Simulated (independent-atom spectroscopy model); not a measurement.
## Microprobe k-ratios of HfPt

Material: HfPt, density 18.409 g/cm³ (from a cell in the Crystallography Open Database). Simulated microprobe data: single-scattering Monte Carlo (8000 tracks, Dirac elastic cross sections, Joy-Luo stopping), k-ratios against notional pure-element standards, absorption on the way out, no fluorescence or Coster-Kronig feeding. H to Be give no line.

Beam 5 keV at normal incidence, take-off angle 52.5°.

```
 line  mass share (%)  k-ratio  k / mass fraction  escaping fraction  mean depth (nm)
Hf Mα            47.8    0.481               1.01               0.94               17
Pt Mα            52.2    0.493               0.94               0.92               16
```

Run: 0.15 s of CPU time on 1 thread of Intel(R) Xeon(R) Processor @ 2.60GHz (shared host), peak memory 0.87 GiB. The time includes the standards where they had not yet been cached.
